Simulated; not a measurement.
A starting guess for WS:

```xyz
2
Lattice="3.2000 0.0000 0.0000 -1.6000 2.7713 0.0000 0.0000 0.0000 3.1200" Properties=species:S:1:pos:R:3 pbc="T T T"
W      0.0000     0.0000     0.0000
S      0.0000     1.8475     1.5600
```

Spin-polarised; directions of the starting spins, atom by atom: ↑ 0.

**Question.** What pressure does DFT-r²SCAN with PAW potentials find here?

**Answer.** 12.7 GPa.

**Question.** Cell and atoms are relaxed under the start's symmetry. What changes?

**Answer.** The volume grows by 4.0 % and the energy changes by -39 meV/atom; space group P-6m2. Structure at the end of this first relaxation, on a coarse k-mesh:
```xyz
2
Lattice="3.1489 0.0000 0.0000 -1.5745 2.7271 0.0000 0.0000 0.0000 3.3513" Properties=species:S:1:pos:R:3 pbc="T T T"
W      0.0000     0.0000     0.0000
S      0.0000     1.8180     1.6756
```

The start of the workflow was typed in or built on a structure type; neither database checked (COD, Materials Project) lists it. Whether it is the stable phase at ambient conditions was not checked. The cell was relaxed with r²SCAN under the symmetry of its start; whether a distortion lowers the energy is not shown. The workflow began spin-polarised and lost its moments. Its formation energy is positive at this level, so the cell may be metastable or incomplete. Spin–orbit coupling is left out wherever it is not named.

Potentials: the earlier of the program's two PAW sets. The files were generated under PBE; for other functionals the program regenerates the frozen cores, and for LDA and PBEsol the local potential too.
